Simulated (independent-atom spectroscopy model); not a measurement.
Calculated: specular X-ray reflectivity by Parratt recursion with Névot-Croce roughness and Henke factors; no beam divergence or background; θ is the grazing angle of incidence, not 2θ. Photon energy 8047.8 eV (λ = 1.5406 Å).

Q: A film of MoS₂ lies on Si (density 2.33 g/cm³, roughness 0.21 nm). What thickness, density and surface roughness give this curve?

| θ (°) | log₁₀ R |
| --- | --- |
| 0.08 | -0.01 |
| 0.11 | -0.02 |
| 0.14 | -0.02 |
| 0.17 | -0.03 |
| 0.2 | -0.04 |
| 0.23 | -0.05 |
| 0.26 | -0.07 |
| 0.29 | -0.12 |
| 0.32 | -0.49 |
| 0.35 | -0.70 |
| 0.38 | -1.45 |
| 0.41 | -1.19 |
| 0.44 | -1.49 |
| 0.47 | -2.00 |
| 0.5 | -1.59 |
| 0.53 | -1.97 |
| 0.56 | -2.43 |
| 0.59 | -1.96 |
| 0.62 | -2.19 |
| 0.65 | -2.90 |
| 0.68 | -2.36 |
| 0.71 | -2.34 |
| 0.74 | -2.98 |
| 0.77 | -2.87 |
| 0.8 | -2.54 |
| 0.83 | -2.85 |
| 0.86 | -3.49 |
| 0.89 | -2.88 |
| 0.92 | -2.84 |
| 0.95 | -3.44 |
| 0.98 | -3.44 |
| 1.01 | -3.02 |
| 1.04 | -3.21 |
| 1.07 | -3.99 |
| 1.1 | -3.41 |
| 1.13 | -3.22 |
| 1.16 | -3.64 |
| 1.19 | -4.12 |
| 1.22 | -3.47 |
| 1.25 | -3.47 |
| 1.28 | -4.13 |
| 1.31 | -4.03 |
| 1.34 | -3.59 |
| 1.37 | -3.77 |
| 1.4 | -4.62 |
| 1.43 | -4.00 |
| 1.46 | -3.75 |
| 1.49 | -4.11 |
| 1.52 | -4.81 |
| 1.55 | -4.02 |

A: The curve was made with thickness 38.7 nm, density 4.87 g/cm³ and roughness 0.36 nm. In a fit the fringe spacing fixes the thickness, the fringe contrast, and the critical angle where the film's is the higher one, the density, and the decay at high angle the roughness. Three successive clear minima on this grid, from 1.28° to 1.52°, give λ/(2Δsin θ) ≈ 37 nm without a refraction correction.
